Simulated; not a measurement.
An input:

Input:
```yaml
crystal:
  lattice:
    - [9.0531021428, 0.0, 0.0]
    - [0.0, 2.515962446, 0.0]
    - [0.0, 0.0, 4.1407850577]
  atoms:
    - { symbol: C, position: [0.8104822538, 0.25, 0.6998647661] }
    - { symbol: C, position: [0.4793854562, 0.25, 0.9083992041] }
    - { symbol: C, position: [0.6949773979, 0.25, 0.4253960454] }
    - { symbol: C, position: [0.0365705119, 0.25, 0.9313682385] }
    - { symbol: C, position: [0.6895177462, 0.75, 0.1998647661] }
    - { symbol: C, position: [0.0206145438, 0.75, 0.4083992041] }
    - { symbol: C, position: [0.8050226021, 0.75, 0.9253960454] }
    - { symbol: C, position: [0.4634294881, 0.75, 0.4313682385] }
    - { symbol: C, position: [0.1895177462, 0.75, 0.3001352339] }
    - { symbol: C, position: [0.5206145438, 0.75, 0.0916007959] }
    - { symbol: C, position: [0.3050226021, 0.75, 0.5746039546] }
    - { symbol: C, position: [0.9634294881, 0.75, 0.0686317615] }
    - { symbol: C, position: [0.3104822538, 0.25, 0.8001352339] }
    - { symbol: C, position: [0.9793854562, 0.25, 0.5916007959] }
    - { symbol: C, position: [0.1949773979, 0.25, 0.0746039546] }
    - { symbol: C, position: [0.5365705119, 0.25, 0.5686317615] }
kpoints:
  mp_grid: { grid: [3, 11, 7] }
  band_path:
    path:
      - [[0.0, 0.0, 0.0], [0.5, 0.0, 0.0], [0.5, 0.5, 0.0], [0.0, 0.5, 0.0], [0.0, 0.0, 0.0], [0.0, 0.0, 0.5], [0.5, 0.0, 0.5], [0.5, 0.5, 0.5], [0.0, 0.5, 0.5], [0.0, 0.0, 0.5]]  # Γ-X-S-Y-Γ-Z-U-R-T-Z
      - [[0.5, 0.0, 0.0], [0.5, 0.0, 0.5]]  # X-U
      - [[0.0, 0.5, 0.0], [0.0, 0.5, 0.5]]  # Y-T
      - [[0.5, 0.5, 0.0], [0.5, 0.5, 0.5]]  # S-R
      - [VBM, CBM]
    npoints: 5
hamiltonian:
  xc: r2scan
  pseudopotentials: { paw: { folder: ./paw }, kind: paw }
scf:
  n_extra_bands: 32
  convergence: { dr2_threshold: 0.0000000001 }
  occupations: { method: fixed }
checkpoint: { write: static.run }
output:
  forces: true
  stress: true
  eigenvalues: true
  cutoff_correction: 700 eV
  dos:
    e_range: [-15.0, 12.0]
    de: 0.05
    nscf_kmesh: { grid: [5, 17, 10] }
    projected: { site_lists: { cell: [C] } }
```

Task: How many symmetry operations and irreducible k-points will the run report?

Result: 8 operations, 48 of 231 k-points.

Task: With a cutoff of 500 eV, how many plane waves at Γ?

Result: 2407.

It took roughly 3 core-minutes on shared server cores.

Space group Pnma. The start of the workflow was typed in or built on a structure type; neither database checked (COD, Materials Project) lists it. It is not the phase usual at ambient conditions (space group No. 194, 227). Symmetry was held in the r²SCAN relaxation; its stability against distortions is not shown here.

Potentials: the earlier of the program's two PAW sets. The files were generated under PBE; for other functionals the program regenerates the frozen cores, and for LDA and PBEsol the local potential too.

The program is a plane-wave DFT code.
